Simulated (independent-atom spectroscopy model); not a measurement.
## X-ray reflectivity of Ir / AlN / MgF₂ / GaAs

Calculated: specular X-ray reflectivity by Parratt recursion with Névot-Croce roughness and Henke factors; no beam divergence or background; θ is the grazing angle of incidence, not 2θ. Photon energy 8047.8 eV; layers from the top.

| layer | density (g/cm³) | thickness (nm) | roughness of its top (nm) |
| --- | --- | --- | --- |
| Ir | 20.24 | 2.11 | 0.48 |
| AlN | 2.84 | 14.1 | 0.43 |
| MgF₂ | 2.74 | 8.25 | 0.35 |
| GaAs | 5.32 | substrate | 0.19 |

| θ (°) | log₁₀ R |
| --- | --- |
| 0.09 | -0.02 |
| 0.13 | -0.03 |
| 0.17 | -0.04 |
| 0.21 | -0.05 |
| 0.25 | -0.09 |
| 0.29 | -0.09 |
| 0.33 | -0.42 |
| 0.37 | -0.62 |
| 0.41 | -0.50 |
| 0.45 | -0.62 |
| 0.49 | -0.84 |
| 0.53 | -0.88 |
| 0.57 | -0.86 |
| 0.61 | -0.96 |
| 0.65 | -1.12 |
| 0.69 | -1.18 |
| 0.73 | -1.17 |
| 0.77 | -1.24 |
| 0.81 | -1.39 |
| 0.85 | -1.50 |
| 0.89 | -1.51 |
| 0.93 | -1.53 |
| 0.97 | -1.64 |
| 1.01 | -1.79 |
| 1.05 | -1.85 |
| 1.09 | -1.86 |
| 1.13 | -1.93 |
| 1.17 | -2.08 |
| 1.21 | -2.21 |
| 1.25 | -2.22 |
| 1.29 | -2.24 |
| 1.33 | -2.36 |
| 1.37 | -2.55 |
| 1.41 | -2.65 |
| 1.45 | -2.65 |
| 1.49 | -2.70 |
| 1.53 | -2.88 |
| 1.57 | -3.09 |
| 1.61 | -3.15 |
| 1.65 | -3.14 |
| 1.69 | -3.26 |
| 1.73 | -3.55 |
| 1.77 | -3.78 |
| 1.81 | -3.73 |
| 1.85 | -3.74 |
| 1.89 | -3.99 |
| 1.93 | -4.53 |
| 1.97 | -4.77 |
| 2.01 | -4.52 |
| 2.05 | -4.62 |
| 2.09 | -5.18 |
| 2.13 | -6.11 |
| 2.17 | -5.56 |
| 2.21 | -5.89 |
| 2.25 | -5.92 |
| 2.29 | -5.08 |
| 2.33 | -4.87 |
| 2.37 | -5.08 |
| 2.41 | -5.67 |
| 2.45 | -5.13 |

The reflectivity stays below one half from 0.33° on. Away from its ends the grid shows 6 minima deeper than 0.02 in log₁₀ R, and log₁₀ R is -5.1 at 2.45°.
